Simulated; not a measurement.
NaYS$_{2}$ (space group R-3m)

Space group R-3m, hexagonal axes (No. 166); a = b = 3.976 Å, c = 19.858 Å, α = β = 90.00°, γ = 120.00°

```csv
atom,site,symmetry,x,y,z
Na,3a,-3m,0.0000,0.0000,0.0000
Y,3b,-3m,0.0000,0.0000,0.5000
S,6c,3m,0.0000,0.0000,0.2428
```
(The calculation used a cell of 4 atoms; values per cell refer to that cell.)

E(V) scan at fixed shape, V₀ the volume above. The atoms relax within the cell's symmetry.

The numbers are results of r2SCAN (plane waves to 500 eV, PAW, scalar-relativistic), not measurements. k mesh 10×10×10 (Γ-centred), Fermi-Dirac smearing 0.05 eV. Energies are smeared free energies. Stress and pressure are positive under compression. With the shape held, the modulus is that of even scaling; a crystal free to change shape is softer. NaYS2 is run without spin polarisation. NaYS2 was relaxed with its symmetry unable to fall. The zero of ΔE is the relaxed starting cell.

```csv
V (Å³/cell),ΔE (kJ/mol of atoms),P (GPa)
76.11,12.05,12.9
79.01,7.21,9.3
81.91,3.80,6.4
84.81,1.59,3.9
87.71,0.37,1.8
90.61,0.00,0.0
93.50,0.33,-1.5
96.40,1.27,-2.7
99.30,2.71,-3.8
102.20,4.57,-4.7
105.10,6.80,-5.5
```

Derived quantities:

```
Item                                                                           Result
---------------------------------------------------------------------  --------------
Pressure at the smallest volume                                              12.9 GPa
Energy cost of the largest compression                                 124.9 meV/atom
Energy cost of the largest expansion                                    70.5 meV/atom
Bulk modulus at fixed cell shape B₀ (third-order Birch-Murnaghan fit)        50.7 GPa
Pressure derivative B₀′ (fit)                                                     4.3
Equilibrium volume of the fit                                           22.65 Å³/atom
Pressure for 5 % compression (fit)                                            2.9 GPa
```

(Under strain, the slope of the energy per volume gives the stress and its curvature an elastic modulus.)
